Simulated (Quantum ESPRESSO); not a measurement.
Kohn-Sham bands of NbN (P-6m2)

```
CELL_PARAMETERS angstrom
      2.97205     0.00000     0.00000
     -1.48603     2.57387     0.00000
      0.00000     0.00000     2.89967
ATOMIC_POSITIONS crystal
  Nb 0.66667 0.33333 0.50000
  N  0.33333 0.66667 0.00000
```

Cell from Materials Project (mp-2634), symmetrised, no further relaxation. COD (Crystallography Open Database) has the formula in 4 space groups, this one among them (matched by group alone). Computed values, not measurements, from LDA: Quantum ESPRESSO (norm-conserving PseudoDojo potentials, cutoff 68 Ry, no spin polarisation, no spin-orbit coupling) on a Γ-centred 12×12×10 mesh, then Wannier90. Density: 12×12×10 mesh, cold smearing 0.01 Ry.

Energies are relative to the Fermi level; weights are on the orthonormalised atomic waves of the pseudopotential files, averaged over the group. 18 electrons a cell are treated as valence.

Problem. Into which isolated groups do the bands fall, where do they lie and what are they made of?

Solution. 
```json
[
 {"bands": "1", "from (eV)": "-55.36", "to (eV)": "-55.10", "filling": "filled", "weight on atomic waves": "Nb 4s 94 %"},
 {"bands": "2–4", "from (eV)": "-32.19", "to (eV)": "-30.85", "filling": "filled", "weight on atomic waves": "Nb 4p 97 %"},
 {"bands": "5", "from (eV)": "-16.27", "to (eV)": "-14.07", "filling": "filled", "weight on atomic waves": "N 2s 70 %, Nb 4d 18 %, Nb 5s 9 %"}
]
```

No gap over 0.05 eV opens at the Fermi level at this level of theory.
